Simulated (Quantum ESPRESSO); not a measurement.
```
CELL_PARAMETERS angstrom
      4.01543     0.00000     0.00000
     -2.00771     3.47746     0.00000
      0.00000     0.00000     6.81288
ATOMIC_POSITIONS crystal
  Ca 0.00000 0.00000 0.00000
  Zn 0.33333 0.66667 0.63328
  Zn 0.66667 0.33333 0.36672
  P  0.66667 0.33333 0.73625
  P  0.33333 0.66667 0.26375
```
The cell comes from the Materials Project (a computed structure). It is Ca(ZnP)2 in P-3m1; whether this form has been observed was not checked. Stability against distortions was not tested. Forces on the atoms reach 0.18 eV/Å at this level.

A lattice sum over point charges, one formal value an element (Ca +2, Zn +2, P -3), with no Sternheimer factor, costs far less than a self-consistent run. Taken along the main axis of each site's self-consistent tensor, it gives:

```tsv
site	V along that axis, point charges (a.u.)
Zn (atoms 2, 3)	0.015
P (atoms 4, 5)	-0.004
```

Question: How do the values of PBE PAW (JTH datasets; density from pw.x of a modified build of Quantum ESPRESSO, gradients reconstructed from it by a script) compare?

Answer: 
| site | Vzz, PAW (a.u.) | PAW over point charges |
|---|---|---|
| Zn | 0.146 | 9.8 |
| P | -0.058 | 14 |
  Cores are frozen. Against all-electron runs on small test molecules, this scheme's |Vzz| missed by +4 % on Zn. P had no test against all-electron runs.
